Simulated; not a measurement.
La$_{2}$O$_{3}$:
```
La2O3
1.0
    3.93522     0.00000     0.00000
   -1.96761     3.40800     0.00000
    0.00000     0.00000     6.12632
La O
2 3
Direct
  0.33333   0.66667   0.24613
  0.66667   0.33333   0.75387
  0.00000   0.00000   0.00000
  0.33333   0.66667   0.64612
  0.66667   0.33333   0.35388
```

Relaxed with r²SCAN.

**Question.** Give charges and volumes of the independent atoms from Bader basins, with the unnamed program at the r²SCAN level (PAW).

**Answer.** 

```json
[
 {"atom": "La1", "Bader charge (e)": "+2.09", "Bader volume (Å³)": "18.8"},
 {"atom": "O3", "Bader charge (e)": "-1.44", "Bader volume (Å³)": "15.7"},
 {"atom": "O4", "Bader charge (e)": "-1.37", "Bader volume (Å³)": "14.4"}
]
```

Space group P-3m1 (La2O3 or Ni2Al3 type). The r²SCAN relaxation kept the symmetry of its start. Spin–orbit coupling is left out wherever it is not named.

Potentials: the later of the program's two PAW sets.
